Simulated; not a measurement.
Given:

ZrAg:
```yaml
crystal:
  lattice:
    - [0.00000, 2.81790, 2.81790]
    - [2.81790, 0.00000, 2.81790]
    - [2.81790, 2.81790, 0.00000]
  atoms:
    - { symbol: Ag, position: [0.00000, 0.00000, 0.00000] }
    - { symbol: Zr, position: [0.50000, 0.50000, 0.50000] }
```

This is the r²SCAN-relaxed structure.

**Question.** All from r²SCAN (plane waves, PAW), unless another level is named. Predict the bulk modulus (Birch–Murnaghan fit).

**Answer.** 98.7 GPa.

**Question.** Predict the elastic constants (relaxed ions, GPa).

**Answer.** C11 = 197, C12 = 49.7, C44 = -24.1.

Space group Fm-3m (rock salt). The start of the workflow was typed in or built on a structure type; neither database checked (COD, Materials Project) lists it. COD files the formula under space group No. 129. Its standing as an ambient phase is unchecked. Symmetry was held in the r²SCAN relaxation. At this level the phase is mechanically unstable. No spin polarisation was allowed. Its formation energy is positive at this level, so the cell also lies above the separate elements in energy. As this level gives no gap, shear constants depend on the k-mesh and smearing (Fermi–Dirac, 0.1 eV here).

Potentials: the earlier of the program's two PAW sets. The files were generated under PBE; for other functionals the program regenerates the frozen cores, and for LDA and PBEsol the local potential too.
